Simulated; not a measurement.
## CmBi, relaxed from a wurtzite start to space group P6_3/mmc (read at 0.02 Å)

Computed with an electronic-structure code (plane waves, PAW, 420 eV cutoff): PBE, scalar-relativistic, collinear spin, Γ-centred 8×8×6 mesh, 0.05 eV Gaussian smearing; PAW files: the program's generated set soft_2.

```cif
data_structure
_symmetry_space_group_name_H-M 'P 1'
_symmetry_Int_Tables_number 1
_cell_length_a 5.4983
_cell_length_b 5.4983
_cell_length_c 6.3878
_cell_angle_alpha 90.000
_cell_angle_beta 90.000
_cell_angle_gamma 120.000
_cell_volume 167.24
loop_
_atom_site_label
_atom_site_type_symbol
_atom_site_fract_x
_atom_site_fract_y
_atom_site_fract_z
_atom_site_occupancy
Cm1 Cm 0.66667 0.33333 0.06239 1
Cm2 Cm 0.33333 0.66667 0.56239 1
Bi1 Bi 0.66667 0.33333 0.56281 1
Bi2 Bi 0.33333 0.66667 0.06281 1
```

This is a trial structure: such lanthanide and actinide compounds mostly take the rock-salt structure.

The geometry is fixed. Moments are started on Cm in several ways. Signs follow the order of those atoms. q is the propagation vector of an order in a doubled cell, in units of this cell's reciprocal vectors; doubled cells take an equivalent mesh or are counted from a ferromagnetic run in the same cell, unless said otherwise. Energies count from the first row, the state in which the cell was relaxed.

The starts:
- ferromagnetic
- no spin polarisation
- antiferromagnetic in the cell, signs +-
- antiparallel, q = (0, 0, 1/2), signs ++--
- antiparallel, q = (0, 1/2, 0), signs ++--

Which start ends lowest?

Lowest: antiparallel, q = (0, 1/2, 0), signs ++--.

```json
{"start": "ferromagnetic", "largest typed moment (μB)": "7.49", "ΔE (meV/atom)": "0.0", "gap on the mesh (eV)": "metal", "P (GPa)": "0.1", "final spin moments (μB)": "Cm 6.81; Bi -0.05"}
{"start": "no spin polarisation", "largest typed moment (μB)": "0.00", "ΔE (meV/atom)": "2750.1", "gap on the mesh (eV)": "metal", "P (GPa)": "-1.5", "final spin moments (μB)": "none"}
{"start": "antiferromagnetic in the cell, signs +-", "largest typed moment (μB)": "7.00", "ΔE (meV/atom)": "1.2", "gap on the mesh (eV)": "0.31", "P (GPa)": "0.2", "final spin moments (μB)": "Cm 6.77, -6.77"}
{"start": "antiparallel, q = (0, 0, 1/2), signs ++--", "largest typed moment (μB)": "7.00", "ΔE (meV/atom)": "0.6", "gap on the mesh (eV)": "0.26", "P (GPa)": "0.1", "final spin moments (μB)": "Cm 6.78, -6.78"}
{"start": "antiparallel, q = (0, 1/2, 0), signs ++--", "largest typed moment (μB)": "7.00", "ΔE (meV/atom)": "-1.7", "gap on the mesh (eV)": "0.25", "P (GPa)": "0.1", "final spin moments (μB)": "Cm 6.80, -6.80"}
```

The next distinct energy lies only 1.7 meV/atom above the lowest at one geometry; relaxing each state, or a finer mesh, could change the order.

The row without spin polarisation prices the pairing of the open shell's electrons, not a magnetic ordering energy.

Only orders that fit these small cells were tried, so the real crystal's order may be another.

Hund's first rule gives Cm³⁺ with 7 f electrons 7 unpaired spins, a spin moment of 7 μB; the run has 6.80 μB on Cm (atomic spheres) and 7.21 f electrons on orthogonalised orbitals. The moment is close to the ion's, so in this run the shell is localised and nearly fully polarised.

Without a U the 5f levels of Cm lie too near the Fermi level, so their share of the states there, and what hangs on it, is overstated. Scalar-relativistic only: spin–orbit splittings of the heavy atoms' levels are missing. Site moments are of spin, integrated over atomic spheres.

The open shells may stand above their lowest state.

Timing: 7 of the runs behind this (inputs of 4 to 8 atoms) took 15 s to 2.2 min of wall time each (median 36 s), on 2 threads (processor not recorded). Of these: PBE single point (5 runs, 4 to 8 atoms), 15 s to 2.2 min each; PBE fixed-volume relaxation (4 atoms), 36 s. This isn't a like-for-like benchmark. The program was a development build.
